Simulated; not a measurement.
# W2CF2 as a free-standing sheet: computed properties

W2CF2:
```xyz
5
Lattice="2.9393 0.0000 0.0000 -1.4697 2.5455 0.0000 0.0000 0.0000 37.0000" Properties=species:S:1:pos:R:3 pbc="T T F"
F      0.0000     0.0000    15.7520
W      1.4697     0.8485    17.2687
C      0.0000     0.0000    18.5000
W      0.0000     1.6970    19.7313
F      0.0000     0.0000    21.2480
```
Free-standing layer in the xy plane with vacuum along z and no interaction between images.

Method: DFT-r²SCAN+D4 with PAW potentials. Lattice and atoms are relaxed at this level; other levels are named.

### Structure

```
Property                                    Result
-------------------------------------  -----------
In-plane lattice                       a = 2.939 Å
Distance between the outermost nuclei       5.50 Å
```

### Electronic structure

```
Property                         Value
----------------------------  --------
Electronic character          metallic
Work function                  5.18 eV
Gap with spin–orbit coupling      none
```

### Charges

```
Item                                Result
-------------  ---------------------------
Bader charges  F -0.72, W +1.50, C -1.57 e
```

Space group P-3m1 (M2XT2 MXene (hcp sites)-type). The layer was typed in or built on a layer type; whether it exists free-standing was not checked. The r²SCAN+D4 relaxation kept the symmetry of its start; whether a distortion lowers the energy is not shown. No spin polarisation was allowed. No Hubbard U is applied. Scalar-relativistic: spin–orbit coupling is off unless named, which matters more the heavier the elements.

Potentials: the later of the program's two PAW sets.
